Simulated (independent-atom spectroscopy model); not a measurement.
CeSn₃: microprobe k-ratios

Material: CeSn₃, density 7.881 g/cm³ (from a cell in the Crystallography Open Database). k-ratios are calculated against notional pure-element standards by Monte Carlo with 8000 tracks; absorption is included, secondary fluorescence is not, and H to Be give no line.

Beam 10 keV at normal incidence, take-off angle 52.5°.

```
 line  mass share (%)  k-ratio  k / mass fraction  escaping fraction  mean depth (nm)
Ce Lα            28.2    0.266               0.94               0.94               81
Sn Lα            71.8    0.721               1.00               0.95               97
```

Run: 0.40 s of CPU time on 1 thread of Intel(R) Xeon(R) Processor @ 2.60GHz (shared host), peak memory 0.87 GiB. The time includes the standards where they had not yet been cached.
